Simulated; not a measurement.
AlAg (rock salt, space group No. 225) at seven volumes, the unnamed program at the PBEsol level (PAW), scaled uniformly. One row is withheld.

```csv
V (Å³/atom),P (GPa)
17.124,9.06
17.689,?
18.254,2.50
18.818,0.00
19.383,-2.09
19.947,-3.84
20.512,-5.29
```

Fit the shown pressures and predict the withheld one.

Third-order Birch–Murnaghan: P = (3/2)B₀(x^(7/2) − x^(5/2))[1 + (3/4)(B′ − 4)(x − 1)] with x = (V₀/V)^(2/3). Least squares on the six rows gives V₀ = 18.818 Å³/atom, B₀ = 76.00 GPa, B′ = 4.95. At V = 17.689, x = 1.0421 and P = 5.48 GPa. The run itself gave 5.49 GPa.

Space group Fm-3m (rock salt). The start of the workflow was typed in or built on a structure type; neither database checked (COD, Materials Project) lists it. It is a hypothetical cell. The cell was relaxed with PBEsol under the symmetry of its start. At this level the phase is mechanically unstable. The run is not spin-polarised. The volume moved by 18 % from the start of the relaxation. Its formation energy is positive at this level, so it is also unstable against separation into the elements.

Potentials: the earlier of the program's two PAW sets. The files were generated under PBE; for other functionals the program regenerates the frozen cores, and for LDA and PBEsol the local potential too.
